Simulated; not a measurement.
Fields on a plane of hypothetical SnSe2 (rutile)

```xyz
6
Lattice="6.5637 0.0000 0.0000 0.0000 6.5637 0.0000 0.0000 0.0000 4.0254" Properties=species:S:1:pos:R:3 pbc="T T T"
Sn     0.0000     0.0000     0.0000
Sn     3.2819     3.2819     2.0127
Se     2.0136     2.0136     0.0000
Se     5.2955     1.2682     2.0127
Se     1.2682     5.2955     2.0127
Se     4.5501     4.5501     0.0000
```

The slice is a (010) plane (indices of the conventional cell) through the point (0.000, 0.000, 0.000) (fractional), spanned by u = [001] and v = [100] in vectors of this cell: u (4.03 Å) and v (6.56 Å, at 90° to u). It covers one period; positions are fractions (u, v).

Atoms on it: Sn at (0.00, 0.00).

Method: PBE (plane waves to 420 eV, PAW, scalar-relativistic). k mesh 7×7×12. Inside the PAW spheres the values are not all-electron values, and peaks at nuclei hang on which shells count as valence. At this level the bands of SnSe2 touch or barely overlap. SnSe2 was placed on the rutile prototype; in this space group it isn't among the measured cells at hand, so it is a hypothetical phase, unless it forms under other conditions; the measured ambient cells at hand have space group No. 164. SnSe2 was relaxed with its symmetry unable to fall.

```
|@@@@%%**++==------------==++**%%@@|
|%%%%##**====------------====**##%%|
|##****++====------------====++****|
|++++======----========----======++|
|====----------========----------==|
|--------------========------------|
|::::::::::----------------::::::::|
|::::::::::::------------::::::::::|
|........::::::::----::::::::......|
|............::::::::::::..........|
|          ................        |
|                ....              |
|                                  |
|                                  |
|                                  |
|                ....              |
|          ................        |
|............::::::::::::..........|
|........::::::::----::::::::......|
|::::::::::::------------::::::::::|
|::::::::::----------------::::::::|
|--------------========------------|
|====----------========----------==|
|++++======----========----======++|
|##****++====------------====++****|
|%%%%##**====------------====**##%%|
|@@@@%%**++==------------==++**%%@@|
|@@@@%%##++==------------==++##%%@@|
```
Scale: ten equal steps from -1.97 (start of ' ') to 1.22 (end of '@'), in the order ' .:-=+*#%@'. Values: log₁₀ of the valence density in e/Å³. The map has 17 points along u (two characters each, u = 0 at the left) and 28 along v (v = 0 in the bottom row). The scale is logarithmic, as a density can span decades between atoms and voids.

```
|xx03333211233330x|
|x0233333223333320|
|23333444444443333|
|33334566666654333|
|33334578888754333|
|22233579999753322|
|11113579999753111|
|00012479999742100|
|00001258998521000|
|00000135775310000|
|00000012442100000|
|00000000110000000|
|00000000000000000|
|00000000000000000|
|00000000000000000|
|00000000110000000|
|00000012442100000|
|00000135775310000|
|00001258998521000|
|00012479999742100|
|11113579999753111|
|22233579999753322|
|33334578888754333|
|33334566666654333|
|23333444444443333|
|x0233333223333320|
|xx03333211233330x|
|xxx233211112332xx|
```
Scale: ten equal steps from 0.01 (start of '0') to 0.75 (end of '9'), in the order '0123456789'. Values: electron localisation function (ELF). The map has 17 points along u (one character each, u = 0 at the left) and 28 along v (v = 0 in the bottom row). Points within 0.5 Å of a nucleus are blanked (x), as the pseudised field means little there.
